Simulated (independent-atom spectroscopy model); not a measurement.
## Angle-resolved photoemission from 0.44 nm BaTiO₃ on GaN

Simulated: angle-resolved photoelectron peak ratio of a uniform film on a substrate, with effective attenuation lengths from TPP-2M inelastic mean free paths (nominal band gaps) corrected for elastic scattering by the single-scattering albedo, Dirac-Hartree-Slater cross sections, magic-angle geometry in the dipole approximation. Angles are from the surface normal. Film BaTiO₃ (5.88 g/cm³) on GaN (6.15 g/cm³), photon energy 5414.7 eV, peaks Ti 1s (film) and Ga 2s (substrate).

Attenuation lengths: 0.836 nm for the film peak in the film, 5.39 nm for the substrate peak in the film and 5.36 nm in the substrate.

The ratio is R = R∞·[1 − exp(−d/(L_f cos θ))]/exp(−d/(L_s cos θ)), with L_f and L_s the first two lengths and R∞ = 0.2895 the ratio of the bulk signals, which holds the third.

| emission angle (°) | film/substrate ratio |
| --- | --- |
| 0 | 0.129 |
| 10 | 0.130 |
| 20 | 0.135 |
| 30 | 0.145 |
| 40 | 0.160 |
| 45 | 0.171 |
| 50 | 0.184 |
| 55 | 0.201 |
